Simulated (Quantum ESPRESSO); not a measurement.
Field gradients of LiAlH$_{4}$ from PBE PAW (JTH datasets; density from pw.x of a modified build of Quantum ESPRESSO, gradients reconstructed from it by a script). The input of pw.x:

```
&CONTROL
  calculation = 'scf'
  prefix = 'x'
  pseudo_dir = './pseudo'
  outdir = './out'
  tprnfor = .true.
/
&SYSTEM
  ibrav = 0
  nat = 24
  ntyp = 3
  ecutwfc = 60
  ecutrho = 240
  occupations = 'fixed'
  nbnd = 24
/
&ELECTRONS
  conv_thr = 1e-11
/
ATOMIC_SPECIES
Li 6.940 Li.GGA_PBE-JTH.UPF
Al 26.982 Al.GGA_PBE-JTH.UPF
H 1.008 H.GGA_PBE-JTH.UPF
CELL_PARAMETERS angstrom
    4.861910000000     0.000000000000     0.000000000000
    0.000000000000     7.824700000000     0.000000000000
   -2.923334000000     0.000000000000     7.306970000000
ATOMIC_POSITIONS crystal
Li     0.570690000000     0.964770000000     0.324340000000
Li     0.429310000000     0.035230000000     0.675660000000
Li     0.429310000000     0.464770000000     0.175660000000
Li     0.570690000000     0.535230000000     0.824340000000
Al     0.139750000000     0.702160000000     0.432310000000
Al     0.860250000000     0.297840000000     0.567690000000
Al     0.860250000000     0.202160000000     0.067690000000
Al     0.139750000000     0.797840000000     0.932310000000
H      0.182430000000     0.599040000000     0.264310000000
H      0.817570000000     0.400960000000     0.735690000000
H      0.817570000000     0.099040000000     0.235690000000
H      0.182430000000     0.900960000000     0.764310000000
H      0.353800000000     0.872010000000     0.477770000000
H      0.646200000000     0.127990000000     0.522230000000
H      0.646200000000     0.372010000000     0.022230000000
H      0.353800000000     0.627990000000     0.977770000000
H      0.238200000000     0.582590000000     0.614220000000
H      0.761800000000     0.417410000000     0.385780000000
H      0.761800000000     0.082590000000     0.885780000000
H      0.238200000000     0.917410000000     0.114220000000
H      0.798120000000     0.764020000000     0.372380000000
H      0.201880000000     0.235980000000     0.627620000000
H      0.201880000000     0.264020000000     0.127620000000
H      0.798120000000     0.735980000000     0.872380000000
K_POINTS automatic
5 3 3 0 0 0
```
Geometry: a computed entry of the Materials Project; it was not checked against measured cells. It is LiAlH4 in P2₁/c; whether this form has been observed was not checked. Stability against distortions was not tested.

Vzz is the sum of three terms, each taken along its main axis: the smooth valence density, the ions (nucleus and frozen core) with the augmentation charges of all other spheres, and the all-electron minus smooth density in the atom's own sphere. The split hangs on the datasets.  Cores are frozen. Against all-electron runs on small test molecules, this scheme's |Vzz| missed by −7 % on Al, −3 to +1 % on H.

```
site                       smooth valence density  ions and other spheres  own sphere  Vzz (a.u.)
-------------------------  ----------------------  ----------------------  ----------  ----------
Al (atoms 5, 6, 7, 8)                       0.005                   0.005         ___         ___
H1 (atoms 9, 10, 11, 12)                   -0.144                   0.255         ___         ___
H2 (atoms 13, 14, 15, 16)                  -0.120                   0.214         ___         ___
H3 (atoms 17, 18, 19, 20)                  -0.125                   0.234         ___         ___
H4 (atoms 21, 22, 23, 24)                  -0.148                   0.258         ___         ___
```

What belongs in the gaps?


- Al (atoms 5, 6, 7, 8), own sphere: 0.087
- Al (atoms 5, 6, 7, 8), Vzz (a.u.): 0.097
- H1 (atoms 9, 10, 11, 12), own sphere: 0.000
- H1 (atoms 9, 10, 11, 12), Vzz (a.u.): 0.111
- H2 (atoms 13, 14, 15, 16), own sphere: 0.000
- H2 (atoms 13, 14, 15, 16), Vzz (a.u.): 0.094
- H3 (atoms 17, 18, 19, 20), own sphere: 0.000
- H3 (atoms 17, 18, 19, 20), Vzz (a.u.): 0.108
- H4 (atoms 21, 22, 23, 24), own sphere: 0.000
- H4 (atoms 21, 22, 23, 24), Vzz (a.u.): 0.109
